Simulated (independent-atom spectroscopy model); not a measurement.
**TbSi₂Ni₂: calculated X-ray and electron spectroscopy data**

Density 7.409 g/cm³ (from a cell in the Crystallography Open Database); formula mass 332 g/mol; mass fractions Tb 47.8 %, Si 16.9 %, Ni 35.3 %.

**X-ray fluorescence.** Simulated primary fluorescence of a thick homogeneous sample (Sherman equation, xraylib cascade cross sections); no secondary enhancement or detector response. Only a fixed set of main lines is modelled (Kα, Kβ; from Sc Lℓ, Lη, Lα, Lβ1-4,6,15, Lγ1-3; from Gd Mα and Mβ, which are rough), and Siegbahn partners within 80 eV are merged at their weighted mean. Lines under 1 keV or 0.3 % are left out.

Conditions: 59.54 keV photons, incidence 60°, take-off 40° from the surface.

```tsv
energy (keV)	assignment	relative intensity	depth (μm)
6.269	Tb Lα1,2	0.98	5.3
6.977	Tb Lβ1	0.71	6.9
7.472	Ni Kα1,2	0.56	8.2
43.744	Tb Kα2	54.7	97
44.482	Tb Kα1	100.0	99
50.228	Tb Kβ3	12.1	110
50.384	Tb Kβ1	23.5	110
51.702	Tb Kβ2	8.3	120
```

The depth is the 1/e sampling depth of each line in this geometry.

**Photon attenuation.** Computed as the mass-weighted sum of elemental attenuation coefficients from the Elam tables.

```csv
hν (keV),μ/ρ (cm²/g),half-value layer (mm),photo (%),coherent (%),incoherent (%)
3.1,977.8,0.000957,99.4,0.6,0.0
8.048,175.3,0.00534,98.3,1.7,0.0
10,214.1,0.00437,98.9,1.1,0.0
15,73.59,0.0127,97.8,2.0,0.1
186,0.4089,2.29,66.6,7.1,26.3
300,0.1784,5.24,41.0,6.7,52.3
356,0.1429,6.55,32.5,6.0,61.5
511,0.09941,9.41,18.7,4.3,77.0
661.7,0.08132,11.5,12.4,3.2,84.5
```

**Photoelectron survey.** Peak areas are calculated for a homogeneous solid (computed cross sections, dipole angular factors, TPP-2M paths, tabulated binding energies of the elements, no chemical shifts). The TPP-2M gap parameter is set to 0, which shortens the paths if the solid is an insulator. Listed are full shells bound by more than 14 eV, with kinetic energy above 150 eV and area above 1 % of the strongest (a doublet is listed only if both partners pass the cuts on binding and kinetic energy, and then whole if its stronger partner passes 1 %); Auger lines and the 2s levels of N, O and F are left out, and shallow levels are bands in real solids.

Conditions: photon energy 1486.7 eV, 54.7° between source and analyser.

```tsv
binding energy (eV)	assignment	relative intensity
22.6	Tb 5p3/2	3.5
28.7	Tb 5p1/2	1.7
45.6	Tb 5s	1.8
66.2	Ni 3p3/2	18.6
68.0	Ni 3p1/2	9.6
99.2	Si 2p3/2	6.8
99.8	Si 2p1/2	3.5
110.8	Ni 3s	11.2
149.7	Si 2s	11.7
150.5	Tb 4d	66.5
284.1	Tb 4p3/2	22.8
322.4	Tb 4p1/2	10.3
396.0	Tb 4s	8.2
852.7	Ni 2p3/2	100.0
870.0	Ni 2p1/2	50.7
1008.6	Ni 2s	30.4
1241.1	Tb 3d5/2	95.3
1276.9	Tb 3d3/2	60.8
```

**Electron mean free paths.** Computed with TPP-2M (inelastic) and free-atom Dirac partial waves (elastic, transport); the effective attenuation length for overlayers is L = λ(1 − 0.738 ω) with albedo ω = λ/(λ + λ_tr). The TPP-2M gap parameter is set to 0, which shortens the paths if the solid is an insulator. Both formulas are extrapolated above 2 keV.

TPP-2M valence count per formula unit: 37; free-electron plasmon energy 26.2 eV.

| energy (eV) | inelastic λ (nm) | elastic (nm) | transport (nm) | albedo | attenuation length (nm) |
| --- | --- | --- | --- | --- | --- |
| 100 | 0.469 | 0.251 | 0.762 | 0.381 | 0.337 |
| 200 | 0.601 | 0.341 | 1.09 | 0.355 | 0.443 |
| 300 | 0.750 | 0.419 | 1.43 | 0.343 | 0.560 |
| 500 | 1.04 | 0.552 | 2.23 | 0.318 | 0.796 |
| 796 | 1.44 | 0.716 | 3.65 | 0.284 | 1.14 |
| 906 | 1.59 | 0.771 | 4.23 | 0.273 | 1.27 |
| 1200 | 1.96 | 0.909 | 5.94 | 0.248 | 1.60 |
| 5000 | 6.13 | 2.22 | 42.0 | 0.127 | 5.55 |
